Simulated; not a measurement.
ZnS:
Space group P6₃mc (No. 186); a = b = 3.7381 Å, c = 6.1430 Å, α = β = 90.00°, γ = 120.00°

```
atom  site  symmetry       x       y       z
----  ----  --------  ------  ------  ------
Zn      2b       3m.  0.3333  0.6667  0.0006
S       2b       3m.  0.3333  0.6667  0.3744
```

Relaxed with LDA.

Question: Give the optical modes at the zone centre with their infrared and Raman activity from DFPT, LDA in a plane-wave PAW code.

Answer: Transverse frequencies, without the LO–TO term; a row sums one degenerate level.

| ω (cm⁻¹) | degeneracy | IR ((D/Å)²/amu) | Raman (Å⁴/amu) | activity | symmetry |
|---|---|---|---|---|---|
| 71 | 2 | 0.00 | 0 | silent | E2 |
| 200 | 1 | 0.00 | 0 | silent | B1 |
| 289 | 1 | 8.10 | 1.2 | IR+Raman | A1 |
| 293 | 2 | 14.41 | 2.0 | IR+Raman | E1 |
| 299 | 2 | 0.00 | 3.0 | Raman | E2 |
| 349 | 1 | 0.00 | 0 | silent | B1 |

Question: How high does the top mode go among those that the LO–TO term moves?

Answer: 347 cm⁻¹ for q along x, 347 cm⁻¹ for q along y, 349 cm⁻¹ for q along z.

Space group P6_3mc (wurtzite). The cell was relaxed with LDA under the symmetry of its start.

Potentials: the earlier of the program's two PAW sets. The files were generated under PBE; for other functionals the program regenerates the frozen cores, and for LDA and PBEsol the local potential too.
